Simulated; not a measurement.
Is this Gd2N stable against decomposition?

Method: DFT PBE, scalar-relativistic, plane waves, PAW. All cells share a 420 eV cutoff and Γ-centred k meshes spaced about 0.3 Å⁻¹ or finer (0.25 for metals, 2π included). Spin is collinear.

The zero of energy is the elements' standard structures at the same level (N₂ as a molecule); no fitted shifts are applied.

These are static total energies at zero pressure. The 4f shell of Gd is treated without a Hubbard U, which places its levels poorly. Another magnetic order may lie lower.

The competitors are the elements and 1 reference phase of this chemical system (from databases or known types: GdN), relaxed at the same level; other known phases may be missing.

The candidate was reached from: a cell proposed by chemical analogy.

```yaml
crystal:
  lattice:
    - [3.52888, 0.00000, 0.00000]
    - [-1.76444, 3.05610, 0.00000]
    - [0.00000, 0.00000, 12.07795]
  atoms:
    - { symbol: Gd, position: [0.00000, 0.00000, 0.00000] }
    - { symbol: Gd, position: [0.33333, 0.66667, 0.23040] }
    - { symbol: Gd, position: [0.66667, 0.33333, 0.76960] }
    - { symbol: Gd, position: [0.00000, 0.00000, 0.50000] }
    - { symbol: N, position: [0.33333, 0.66667, 0.87596] }
    - { symbol: N, position: [0.66667, 0.33333, 0.12404] }
```

**Question.** Is it stable, and against what?

**Answer.** Not stable. Its formation energy is -1.004 eV/atom. The lowest competing mixture at this composition is this:

```tsv
phase	space group	source	share of atoms	ΔE_f (eV/atom)
Gd	-	element	0.3333	0.000
GdN	Fm-3m (No. 225)	COD	0.6667	-1.556
```

The mixture lies at -1.037 eV/atom, and the candidate lies 33 meV/atom above it. The candidate matches no cell in the subsets of the Crystallography Open Database and the Materials Project at hand. That margin is within the range where metastable phases are often made. Phonons aren't part of this comparison. It carries parallel moments up to 7.0 μB.
